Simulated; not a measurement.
**Settings compared: EuRh₂**

Launch command:

```bash
dft run input.yaml --threads 1 --pin off --max-ram 2560MiB --backend cpu --events-out ev --progress --plain --runs-dir out
```

Input:

```yaml
crystal:
  lattice:
    - [-0.038718, 3.846489, 3.813012]
    - [3.696853, -0.05102, 3.825314]
    - [3.635876, 3.797814, 0.009958]
  atoms:
    - { symbol: Rh, position: [0.633646, 0.608024, 0.626967] }
    - { symbol: Rh, position: [0.133569, 0.618267, 0.629333] }
    - { symbol: Rh, position: [0.620344, 0.626434, 0.118338] }
    - { symbol: Rh, position: [0.63117, 0.112336, 0.633244] }
    - { symbol: Eu, position: [0.009182, 0.010831, 0.990073], spin: 6.6 }
    - { symbol: Eu, position: [0.238926, 0.245438, 0.2548], spin: 6.6 }
kpoints:
  mp_grid: { grid: [4, 4, 4], shift: [0.5, 0.0, 0.5] }
magnetization:
  spin_polarized: true
scf:
  occupations: { method: fermi_dirac }
hamiltonian:
  pseudopotentials: { kind: paw }
  xc: pbe
basis:
  ecutwfc: 420
output:
  forces: true
  stress: true
  eigenvalues: true
```

Origin of the cell: a strained cell with displaced atoms, so it need not be a known compound.

The smearing width isn't typed, so it takes its default of 0.1 eV.

Output of this run (shortened):

```
Pseudopotentials: kind: paw
Pseudopotential: Rh, paw, valence charge 17, recommended cutoff 420 eV (normal), Rh.paw
Pseudopotential: Eu, paw, valence charge 17, recommended cutoff 420 eV (normal), Eu.paw
Functional definition: PBE
  exchange = pbe_x(kappa = kappa, mu = beta*pi^2/3)
  correlation = pbe_c(beta = beta)
Crystal: 6 atoms, lattice volume = 108.161 Å³
Basis set: ecut = 420 eV, 2105 PW (Γ), exchange–correlation on 80×72×72 points (8 copies of the dense FFT grid, shifted against one another)
Bands: 70, of which v1, the nominal top of the filled ones, is band 51 counted from 1 (50 counted from 0)
Symmetry: 1 space group operations
Space group: P1 (ITA 1), of the structure as read, at distance tolerance 4.8e-5 Å
Magnetic group: BNS 1.1 (UNI 1), of the structure as read, at distance tolerance 4.8e-5 Å
[… 6 lines left out …]
Initial density: superposition of atomic densities (chi_scale 0.1, normalization cell)
Starting moments: Σ|m| = 13.2 μB on 2 of 6 sites
Functional: x = pbe(κ = 0.804, μ = 0.219515), c = pbe(β = 0.066725)
SCF iter   1: F=—  HF=-43149.210857 eV  Δρ=6.48e-2  dr2=1.87e1  dr2_m=3.63e-1  M=13.064 μB ∫|m|=13.970 μB  defer=1
SCF iter   2: F=—  HF=-43147.321403 eV  Δρ=2.68e-2  dr2=1.79e0  dr2_m=1.36e-1  M=12.817 μB ∫|m|=13.799 μB  defer=282
SCF iter   3: F=—  HF=-43147.238870 eV  Δρ=1.27e-2  dr2=2.17e-1  dr2_m=5.91e-2  M=12.758 μB ∫|m|=13.843 μB  defer=294
SCF iter   4: F=—  HF=-43147.367638 eV  Δρ=6.64e-3  dr2=1.39e-1  dr2_m=1.15e-2  M=12.736 μB ∫|m|=14.005 μB  defer=299
SCF iter   5: F=—  HF=-43147.428848 eV  Δρ=4.73e-3  dr2=7.90e-2  dr2_m=2.97e-3  M=12.734 μB ∫|m|=14.190 μB  defer=321
[… 18 lines left out …]
SCF iter  24: F=—  HF=-43147.472820 eV  Δρ=2.13e-6  dr2=2.14e-8  dr2_m=3.57e-10  M=12.744 μB ∫|m|=14.421 μB  defer=108
SCF iter  25: F=—  HF=-43147.472820 eV  Δρ=2.83e-6  dr2=3.51e-8  dr2_m=6.02e-10  M=12.744 μB ∫|m|=14.421 μB  defer=108
SCF iter  26: F=—  HF=-43147.472820 eV  Δρ=9.26e-7  dr2=2.54e-9  dr2_m=1.20e-10  M=12.744 μB ∫|m|=14.421 μB  defer=108
SCF iter  27: F=—  HF=-43147.472820 eV  Δρ=1.06e-5  dr2=1.38e-7  dr2_m=2.77e-8  M=12.745 μB ∫|m|=14.422 μB  defer=108
SCF iter  28: F=-43147.472820 eV  HF=-43147.472820 eV  Δρ=5.74e-6  dr2=3.87e-8  dr2_m=8.10e-9  M=12.744 μB ∫|m|=14.422 μB
SCF 1 converged in 28 iterations: F = -43147.472820 eV  dr2 = 3.87e-8
SCF converged after 28 iterations
Magnetization: 12.7445 μB (57.3722 up, 44.6278 down)
Absolute magnetization: 14.4216 μB (∫|ρ↑−ρ↓|, with the PAW one-centre terms)
Spin contamination: 0.6388 ħ² per cell (⟨S²⟩ above its minimum at these occupations)
Per-site moments (μB) at R_I (Å): [(-0.217393, 1.070344), (-0.195223, 1.088041), (-0.217698, 1.070344), (-0.195021, 1.084113), (6.567330, 1.267837), (6.553355, 1.243980)]
Free energy (F): -43147.472820 eV
Harris-Foulkes:  -43147.472820 eV  (|F-HF|=3.98e-8)
Internal energy: -43147.103690 eV  (E = F + TS)
E sigma→0 (E₀):  -43147.288255 eV
Entropy (-TS):   -0.369130 eV (-61.522 meV/atom)
Fermi energy:    18.362233 eV
--- Per-component energies (eV) ---
  E_band       = -335.168534
  E_kinetic    = 3021.889869
  E_local      = -10448.594185  (includes V_loc(G=0)·N_el)
  E_nonlocal   = 2334.136521
  E_hartree    = 3899.370760
  E_xc         = -1254.150238
  E_vxc        = -1535.593282  (∫ρ·V_xc dr)
  E_paw        = -27106.500605  (= ΣΔE_a)
  E_vpaw       = -1505.751511  (= ΣTr[D̂ρ^β])
  E_aug_tail   = 0.003485  (compensation charges beyond the density's cutoff)
  E_ewald      = -13593.259298
  E_smearing   = -0.369130  (= −TS)
  Σ components = -43147.472820   (vs F -43147.472820, Δ=0.00e0)
[… 2 lines left out …]
  atom   2  Rh    -0.077577    -0.138669    -0.012556
  atom   3  Rh     0.169299     0.373841    -0.152457
  atom   4  Rh    -0.116436    -0.309196     0.119798
  atom   5  Eu    -0.068301     0.087504    -0.672070
  atom   6  Eu    -0.023880     0.228506     0.472016
  max |Σ_I F_I| component: 1.41e-5 eV/Å
--- Stress (GPa, compression-positive) ---
        6.630748       2.130568      -0.249376
        2.130568       2.926269      -0.041741
       -0.249376      -0.041741       3.795954
  P = ⅓ Tr σ = 4.4510 GPa (44.510 kbar)
```

The same input was run again with these changes:

1. `scf.algorithm` default → density_mixing; `kpoints.mp_grid.grid` [4, 4, 4] → [2, 2, 2]
2. `scf.occupations.method` fermi_dirac → tetrahedron_uncorrected
3. `hamiltonian.hubbard` default → { sites: [{ species: Rh, l: d, u_eff: 3.0 }], double_counting: fll }; `kpoints.mp_grid.shift` [0.5, 0.0, 0.5] → [0.5, 0.5, 0.5]

```tsv
run	end	SCF iterations	P (GPa)	max force component (eV/Å)	moment (μB)	ΔE(σ→0) (meV/atom)
base	converged	28	4.45	0.672	12.74	0
1	converged	35	5.14	0.603	11.87	89.26
2	converged	24	4.30	0.655	12.70	17.15
3	converged	27	5.49	0.683	12.55	–
```

Energies are compared only where functional, datasets, charge and starting cell are the same.

Not properties of the system: run 1 (too coarse or loose: `kpoints.mp_grid.grid` = [2, 2, 2]).

Caveats of the base run: f shells without a U or exact exchange are poorly placed; no spin-orbit coupling, though heavy elements are present; one start, so the magnetic state may not be the lowest; the k mesh is coarse if the cell is a metal.

The base run ran for 76 s on 1 thread of Intel(R) Xeon(R) 6975P-C (Granite Rapids), on a shared host, peak memory 0.82 GiB, from the program's own first density.
